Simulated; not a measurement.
Relaxation of a generated cell, SiRu built in the AFLOW prototype AB_hP6_154_a_b (B9, as in HgS); 6 atoms in the cell, which starts as P3₂21 (No. 154), hP6; a = 3.5991 Å, b = 3.5991 Å, c = 8.2455 Å, α = 90.00°, β = 90.00°, γ = 120.00°. Level of theory: PBEsol (plane waves to 420 eV, PAW, scalar-relativistic). Γ-centred k-mesh 7×7×3 on the run's cell (coarser than for final values), Fermi–Dirac smearing 0.05 eV. This is the first round of the run.

The optimiser's lines from the output (shortened; P is positive under compression):

```
relax step   1: F+E_penalty+E_count = -19311.04581778 eV  Δ(F+E_penalty+E_count) = +0.000e0 eV  max|allowed force component| = 5.201e0 eV/Å  Δτ_max = 0.0000 Å  P = +14.998 GPa  Ω = 92.501 Å³  (6 SCF iters, dr2 threshold 1.00e-7 eV, accepted)
relax step   2: F+E_penalty+E_count = -19313.05892215 eV  Δ(F+E_penalty+E_count) = -2.013e0 eV  max|allowed force component| = 1.677e0 eV/Å  Δτ_max = 0.1948 Å  P = -2.647 GPa  Ω = 93.058 Å³  (6 SCF iters, dr2 threshold 6.00e-7 eV, accepted)
relax step   3: F+E_penalty+E_count = -19313.87319673 eV  Δ(F+E_penalty+E_count) = -8.143e-1 eV  max|allowed force component| = 1.006e0 eV/Å  Δτ_max = 0.1544 Å  P = +0.936 GPa  Ω = 87.044 Å³  (6 SCF iters, dr2 threshold 6.00e-7 eV, accepted)
relax step   4: F+E_penalty+E_count = -19314.45562472 eV  Δ(F+E_penalty+E_count) = -5.824e-1 eV  max|allowed force component| = 8.197e-1 eV/Å  Δτ_max = 0.1026 Å  P = +0.994 GPa  Ω = 84.623 Å³  (6 SCF iters, dr2 threshold 6.00e-7 eV, accepted)
relax step   5: F+E_penalty+E_count = -19315.10596132 eV  Δ(F+E_penalty+E_count) = -6.503e-1 eV  max|allowed force component| = 7.213e-1 eV/Å  Δτ_max = 0.0748 Å  P = +1.031 GPa  Ω = 82.529 Å³  (6 SCF iters, dr2 threshold 6.00e-7 eV, accepted)
relax step   6: F+E_penalty+E_count = -19315.80584233 eV  Δ(F+E_penalty+E_count) = -6.999e-1 eV  max|allowed force component| = 5.303e-1 eV/Å  Δτ_max = 0.0624 Å  P = +1.500 GPa  Ω = 80.315 Å³  (6 SCF iters, dr2 threshold 6.00e-7 eV, accepted)
relax step   7: F+E_penalty+E_count = -19316.50166745 eV  Δ(F+E_penalty+E_count) = -6.958e-1 eV  max|allowed force component| = 3.513e-1 eV/Å  Δτ_max = 0.0493 Å  P = +2.482 GPa  Ω = 78.083 Å³  (6 SCF iters, dr2 threshold 6.00e-7 eV, accepted)
relax step   8: F+E_penalty+E_count = -19317.25225094 eV  Δ(F+E_penalty+E_count) = -7.506e-1 eV  max|allowed force component| = 1.202e-1 eV/Å  Δτ_max = 0.0174 Å  P = +0.764 GPa  Ω = 76.556 Å³  (6 SCF iters, dr2 threshold 6.00e-7 eV, accepted)
relax step   9: F+E_penalty+E_count = -19317.87300115 eV  Δ(F+E_penalty+E_count) = -6.208e-1 eV  max|allowed force component| = 1.809e-1 eV/Å  Δτ_max = 0.0049 Å  P = +3.126 GPa  Ω = 74.115 Å³  (6 SCF iters, dr2 threshold 6.00e-7 eV, accepted)
relax step  10: F+E_penalty+E_count = -19318.26753750 eV  Δ(F+E_penalty+E_count) = -3.945e-1 eV  max|allowed force component| = 1.970e-2 eV/Å  Δτ_max = 0.0102 Å  P = -2.410 GPa  Ω = 74.330 Å³  (6 SCF iters, dr2 threshold 6.00e-7 eV, accepted)
relax step  11: F+E_penalty+E_count = -19318.27279939 eV  Δ(F+E_penalty+E_count) = -5.262e-3 eV  max|allowed force component| = 6.575e-4 eV/Å  Δτ_max = 0.0009 Å  P = +0.023 GPa  Ω = 73.681 Å³  (6 SCF iters, dr2 threshold 6.00e-7 eV, accepted)
relax step  12: F+E_penalty+E_count = -19318.27280797 eV  Δ(F+E_penalty+E_count) = -8.587e-6 eV  max|allowed force component| = 1.387e-5 eV/Å  Δτ_max = 0.0001 Å  P = -0.001 GPa  Ω = 73.686 Å³  (6 SCF iters, dr2 threshold 8.90e-9 eV, accepted)
relax step  13: F+E_penalty+E_count = -19318.31504685 eV  Δ(F+E_penalty+E_count) = -4.224e-2 eV  max|allowed force component| = 1.375e-5 eV/Å  Δτ_max = 0.0000 Å  P = +1.060 GPa  Ω = 73.686 Å³  stress off target by 1.59e0 GPa  SCF on the basis re-selected at this cell (its energy is not comparable with the rows above)  (7 SCF iters)
relax step  14: F+E_penalty+E_count = -19318.31850764 eV  Δ(F+E_penalty+E_count) = -3.461e-3 eV  max|allowed force component| = 1.213e-4 eV/Å  Δτ_max = 0.0000 Å  P = +0.113 GPa  Ω = 73.957 Å³  (6 SCF iters, dr2 threshold 6.00e-7 eV, accepted)
relax step  15: F+E_penalty+E_count = -19318.31871551 eV  Δ(F+E_penalty+E_count) = -2.079e-4 eV  max|allowed force component| = 2.264e-6 eV/Å  Δτ_max = 0.0000 Å  P = +0.034 GPa  Ω = 73.986 Å³  (6 SCF iters, dr2 threshold 1.52e-7 eV, accepted)
relax step  16: F+E_penalty+E_count = -19318.31871420 eV  Δ(F+E_penalty+E_count) = +1.306e-6 eV  max|allowed force component| = 8.088e-6 eV/Å  Δτ_max = 0.0000 Å  P = +0.002 GPa  Ω = 73.995 Å³  (8 SCF iters, dr2 threshold 3.88e-9 eV, accepted)
relax step  17: F+E_penalty+E_count = -19318.31882413 eV  Δ(F+E_penalty+E_count) = -1.099e-4 eV  max|allowed force component| = 8.088e-6 eV/Å  Δτ_max = 0.0000 Å  P = +0.001 GPa  Ω = 73.995 Å³  stress off target by 2.08e-3 GPa  SCF on the basis re-selected at this cell (its energy is not comparable with the rows above)  (9 SCF iters)
```

From the first to the last row the energy changes by -1.21 eV/atom and the volume by -20.0 %. The last row is marked as not comparable with the walk above it, whose basis was carried along; it does compare with step 1, since both stand on a basis selected at the nominal cutoff for their own cell.

Energy and pressure jump between steps 12 and 13 at one geometry, where the plane-wave basis was selected anew. While the cell walks, the set of plane waves is carried along, so its effective cutoff drifts with the strain; re-selecting it at 420 eV moved the energy by -0.007 eV/atom and the pressure by 1.1 GPa. Only step 1 and rows on a re-selected basis compare with each other.

Later rounds, restarted from the end of this one on a renewed k-mesh, logged 10 more steps and released under 0.01 eV/atom more. The final structure after all rounds: Pm-3m (No. 221), cP2, CsCl type; a = 2.9100 Å, b = 2.9100 Å, c = 2.9100 Å, α = 90.00°, β = 90.00°, γ = 90.00°. Between re-selections the logged energies stand on a plane-wave basis carried along with the cell. No spin polarisation in the result.

The run could not lose the symmetry of its start.

The first start was generated by placing the elements on the sites of a structure type. Materials Project lists a structure of SiRu in the same space group, Pm-3m (No. 221); the sites were not compared with it, nor with measured phases.
